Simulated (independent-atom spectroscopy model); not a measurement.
Model calculation of the specular X-ray reflectivity by Parratt recursion with Névot-Croce roughness and Henke factors; no beam divergence or background; θ is the grazing angle of incidence, not 2θ. Photon energy 10000 eV (λ = 1.2398 Å).

Question: A film of Al₂O₃ lies on SiC (density 3.21 g/cm³, roughness 0.15 nm). What thickness, density and surface roughness give this curve?

| θ (°) | log₁₀ R |
| --- | --- |
| 0.09 | 0.00 |
| 0.13 | 0.00 |
| 0.17 | -0.01 |
| 0.21 | -0.06 |
| 0.25 | -0.89 |
| 0.29 | -1.53 |
| 0.33 | -1.71 |
| 0.37 | -1.99 |
| 0.41 | -2.37 |
| 0.45 | -2.58 |
| 0.49 | -2.66 |
| 0.53 | -2.86 |
| 0.57 | -3.17 |
| 0.61 | -3.36 |
| 0.65 | -3.39 |
| 0.69 | -3.51 |
| 0.73 | -3.79 |
| 0.77 | -4.07 |
| 0.81 | -4.08 |
| 0.85 | -4.10 |
| 0.89 | -4.32 |
| 0.93 | -4.70 |
| 0.97 | -4.80 |
| 1.01 | -4.71 |
| 1.05 | -4.82 |
| 1.09 | -5.21 |
| 1.13 | -5.62 |
| 1.17 | -5.40 |
| 1.21 | -5.33 |
| 1.25 | -5.59 |
| 1.29 | -6.32 |
| 1.33 | -6.32 |
| 1.37 | -5.92 |
| 1.41 | -5.97 |
| 1.45 | -6.50 |
| 1.49 | -8.51 |
| 1.53 | -6.64 |
| 1.57 | -6.40 |
| 1.61 | -6.63 |
| 1.65 | -7.40 |
| 1.69 | -7.40 |
| 1.73 | -6.89 |
| 1.77 | -6.87 |
| 1.81 | -7.19 |
| 1.85 | -7.54 |
| 1.89 | -7.32 |
| 1.93 | -7.18 |
| 1.97 | -7.27 |
| 2.01 | -7.49 |
| 2.05 | -7.54 |

Answer: The curve was made with thickness 19.3 nm, density 3.54 g/cm³ and roughness 0.86 nm. In a fit the fringe spacing fixes the thickness, the fringe contrast, and the critical angle where the film's is the higher one, the density, and the decay at high angle the roughness. Three successive clear minima on this grid, from 1.49° to 1.85°, give λ/(2Δsin θ) ≈ 20 nm without a refraction correction.
